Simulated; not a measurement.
InP (zinc blende), relaxed and computed with several functionals (plane waves, PAW). Much of their spread follows the volume that each gives.

```json
[
 {"functional": "r²SCAN", "V (Å³/atom)": "25.77", "B₀ by P(V) fit (GPa)": "?"},
 {"functional": "PBE", "V (Å³/atom)": "26.46", "B₀ by P(V) fit (GPa)": "59.2"},
 {"functional": "LDA", "V (Å³/atom)": "24.72", "B₀ by P(V) fit (GPa)": "71.2"},
 {"functional": "HSE06", "V (Å³/atom)": "25.70", "B₀ by P(V) fit (GPa)": "69.4"}
]
```

### Question
Fit a straight line to ln B₀ against ln V and predict the withheld value.

### Answer
Least squares on the 3 shown rows: ln B₀ = -2.60 × ln V + (12.628), with a scatter of 4 %. For r²SCAN this gives 65.4. The run itself gave 68.2, a miss about as large as the scatter.

All cells were relaxed under the symmetry of their starts (and spin orders); stability against distortions was not tested throughout. Spin–orbit coupling is left out wherever it is not named.

Potentials: the earlier of the program's two PAW sets. The files were generated under PBE; for other functionals the program regenerates the frozen cores, and for LDA and PBEsol the local potential too.

The program is a plane-wave DFT code.
